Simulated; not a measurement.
Each is relaxed and computed with DFT-r²SCAN with PAW potentials. Which is the only metal?
A. Ta2O5, I4/mmm (Ta on 4e, O on 2a, O on 8f)
B. Li2H6Pt, Fm-3m (Li on 8c, H on 24e, Pt on 4a)
C. CsPH2O4, P2_1 (Pearson symbol mP16)
D. Ta2H, C222 (Ta on 4k, H on 2a)

D, Ta2H, C222 (Ta on 4k, H on 2a). Ta2H: metal; Li2H6Pt: gap 3.33 eV (indirect); Ta2O5: gap 2.15 eV (direct); CsPH2O4: gap 5.97 eV (indirect). Standing as an ambient phase not checked: Ta2H, C222 (Ta on 4k, H on 2a); Li2H6Pt, Fm-3m (Li on 8c, H on 24e, Pt on 4a); Ta2O5, I4/mmm (Ta on 4e, O on 2a, O on 8f); CsPH2O4, P2_1 (Pearson symbol mP16). Unstable at this level: Ta2O5, I4/mmm (Ta on 4e, O on 2a, O on 8f). All cells were relaxed under the symmetry of their starts (and spin orders); stability against distortions was not tested throughout. Rows with no word on spin ran without spin polarisation. Spin–orbit coupling is left out wherever it is not named.

Potentials: the later of the program's two PAW sets.
